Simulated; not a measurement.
Input:

Input:
```yaml
crystal:
  lattice:
    - [0.0, 2.5676994031, 2.5676994031]
    - [2.5676994031, 0.0, 2.5676994031]
    - [2.5676994031, 2.5676994031, 0.0]
  atoms:
    - { symbol: Pt, position: [0.0, 0.0, 0.0] }
    - { symbol: Al, position: [0.5, 0.5, 0.5] }
kpoints:
  mp_grid: { grid: [14, 14, 14] }
  band_path:
    path:
      - [[0.0, 0.0, 0.0], [0.5, 0.0, 0.5], [0.625, 0.25, 0.625]]  # Γ-X-U
      - [[0.375, 0.375, 0.75], [0.0, 0.0, 0.0], [0.5, 0.5, 0.5], [0.5, 0.25, 0.75], [0.5, 0.0, 0.5]]  # K-Γ-L-W-X
    npoints: 18
basis: { xc_grid: 2 }
hamiltonian:
  xc: pbe
  pseudopotentials: { paw: { folder: ./paw }, kind: paw }
scf:
  n_extra_bands: 8
  convergence: { dr2_threshold: 0.0000000001 }
  occupations: { method: gaussian, width: 0.1 }
checkpoint: { write: metal.run }
output:
  forces: true
  stress: true
  eigenvalues: true
  cutoff_correction: 700 eV
  dos:
    e_range: [-15.0, 12.0]
    de: 0.05
    nscf_kmesh: { grid: [21, 21, 21] }
    projected: { site_lists: { cell: [Al, Pt] } }
```

Output (shortened):

```
Pseudopotential: Pt, paw, valence charge 18
Pseudopotential: Al, paw, valence charge 3
Functional definition: PBE
Crystal: 2 atoms, lattice volume = 33.858 Å³
Basis set: ecut = 420 eV, 645 PW (Γ), exchange–correlation on 50×50×50 points (8 copies of the dense FFT grid, shifted against one another)
Bands: 19, of which v1, the nominal top of the filled ones, is band 11 counted from 1 (10 counted from 0)
Symmetry: 48 space group operations
Space group: Fm-3m (ITA 225), of the structure as read, at distance tolerance 3.2e-5 Å
k-points: 104 of 2744
SCF iter   1: F=—  HF=-13063.884372 eV  |F-HF|=—  |Δ(HF+E_count)|=         —  Δρ=7.10e-2  dr2=2.00e0  ethr=3.10e-3  ⟨swp⟩=4.5  Hψ=9351  notcnv=0
preconditioner: auto → Kerker (q_TF=auto, 2.520 Å⁻¹)
SCF iter   2: F=—  HF=-13063.427261 eV  |F-HF|=—  |Δ(HF+E_count)|=   4.57e-1  Δρ=1.96e-2  dr2=8.13e-2  ethr=3.10e-3  ⟨swp⟩=2.7  Hψ=4149  notcnv=0  defer=260
SCF iter   3: F=—  HF=-13063.424961 eV  |F-HF|=—  |Δ(HF+E_count)|=   2.30e-3  Δρ=9.70e-3  dr2=2.21e-2  ethr=3.87e-4  ⟨swp⟩=1.0  Hψ=2180  notcnv=0  defer=260
SCF iter   4: F=—  HF=-13063.421207 eV  |F-HF|=—  |Δ(HF+E_count)|=   3.75e-3  Δρ=1.62e-3  dr2=1.22e-3  ethr=1.05e-4  ⟨swp⟩=1.3  Hψ=1762  notcnv=0  defer=260
SCF iter   5: F=—  HF=-13063.420652 eV  |F-HF|=—  |Δ(HF+E_count)|=   5.55e-4  Δρ=2.07e-4  dr2=1.72e-5  ethr=5.81e-6  ⟨swp⟩=2.3  Hψ=2262  notcnv=0  defer=260
SCF iter   6: F=—  HF=-13063.420655 eV  |F-HF|=—  |Δ(HF+E_count)|=   3.45e-6  Δρ=6.49e-5  dr2=1.12e-6  ethr=8.20e-8  ⟨swp⟩=2.5  Hψ=2632  notcnv=0  defer=260
SCF iter   7: F=—  HF=-13063.420654 eV  |F-HF|=—  |Δ(HF+E_count)|=   1.64e-6  Δρ=1.06e-5  dr2=3.64e-8  ethr=5.32e-9  ⟨swp⟩=2.2  Hψ=2000  notcnv=0  defer=260
SCF iter   8: F=—  HF=-13063.420654 eV  |F-HF|=—  |Δ(HF+E_count)|=   1.98e-8  Δρ=2.44e-6  dr2=1.83e-9  ethr=1.73e-10  ⟨swp⟩=2.1  Hψ=1981  notcnv=0  defer=260
SCF iter   9: F=-13063.420654 eV  HF=-13063.420654 eV  |F-HF|=4.18e-11  |Δ(HF+E_count)|=  1.16e-10  Δρ=4.62e-7  dr2=8.20e-11  ethr=1.00e-12  ⟨swp⟩=9.5  Hψ=8494  notcnv=0
SCF 1 converged in 9 iterations: F = -13063.420654 eV  dr2 = 8.20e-11
NSCF: frozen V_eff on 110 k-points
NSCF: frozen V_eff on 286 k-points
SCF converged after 9 iterations
Free energy (F): -13063.420654 eV
Harris-Foulkes:  -13063.420654 eV  (|F-HF|=4.18e-11)
Internal energy: -13063.416682 eV  (E = F + TS)
E sigma→0 (E₀):  -13063.418668 eV
Entropy (-TS):   -0.003972 eV (-1.986 meV/atom)
Estimated correction to a cutoff of 700 eV: -0.002618 eV
Fermi energy:    13.557909 eV
--- Per-component energies (eV) ---
  E_band       = -272.159407
  E_kinetic    = 622.684438
  E_local      = -2255.258240  (includes V_loc(G=0)·N_el)
  E_nonlocal   = 214.124691
  E_hartree    = 885.846372
  E_xc         = -270.803305
  E_vxc        = -301.498921  (∫ρ·V_xc dr)
  E_paw        = -9954.494662  (= ΣΔE_a)
  E_vpaw       = -323.904836  (= ΣTr[D̂ρ^β])
  E_aug_tail   = 0.001190  (compensation charges beyond the density's cutoff)
  E_ewald      = -2305.517166
  E_smearing   = -0.003972  (= −TS)
  E_closure    =  0.000000  (closes the sum)
  Σ components = -13063.420654   (vs F -13063.420654, Δ=0.00e0)
  [band-id]    e_kinetic+e_local+e_nonlocal+2·e_hartree+e_vxc+e_vpaw+e_augmentation_tail = -272.158933   (vs E_band -272.159407, Δ=4.74e-4)
--- Forces (eV/Å), atoms counted from 1 ---
  atom   1  Pt     0.00000000     0.00000000     0.00000000
  atom   2  Al     0.00000000     0.00000000     0.00000000
  max |Σ_I F_I| component: 0.0 eV/Å
--- Stress (GPa, compression-positive) ---
       -0.013070       0.000000       0.000000
        0.000000      -0.013070       0.000000
        0.000000       0.000000      -0.013070
  P = ⅓ Tr σ = -0.0131 GPa (-0.131 kbar)
--- Band table (eV; the first three rows and the last of 104) ---
  k-point 0: bands = ["-84.5719", "-38.7527", "-38.7527", "-38.7527", "3.8014", "10.2126", "10.2126", "10.2126", "10.3119", "10.3119", "19.1304", "19.1304", "19.1304", "23.4818", "25.9288", "25.9288", "25.9288", "26.2056", "28.4509"]
  k-point 1: bands = ["-84.5719", "-38.7537", "-38.7529", "-38.7529", "3.9010", "10.1709", "10.2220", "10.2220", "10.3064", "10.3064", "18.7050", "19.2324", "19.2324", "23.3487", "25.7730", "25.7730", "25.7935", "26.5461", "27.9690"]
  k-point 2: bands = ["-84.5718", "-38.7563", "-38.7534", "-38.7534", "4.1967", "10.0528", "10.1186", "10.1186", "10.4294", "10.4294", "17.6424", "19.5103", "19.5103", "22.8977", "25.2087", "25.2087", "25.6982", "27.2482", "27.4451"]
  k-point 103: bands = ["-84.5714", "-38.7665", "-38.7642", "-38.7606", "7.5847", "9.4662", "9.7189", "9.7865", "11.7747", "12.2299", "13.4810", "14.1532", "15.2091", "23.5948", "23.9155", "25.0700", "25.9967", "30.1009", "32.0768"]
```

Cost: around 9 core-seconds (rough) on shared cores.

The start of the workflow was typed in or built on a structure type; neither database checked (COD, Materials Project) lists it. Whether it is the stable phase at ambient conditions was not checked. Symmetry was held in the PBE relaxation; whether a distortion lowers the energy is not shown. No spin polarisation was allowed. Spin–orbit coupling is left out wherever it is not named.

Potentials: the earlier of the program's two PAW sets.

The program is a plane-wave DFT code.
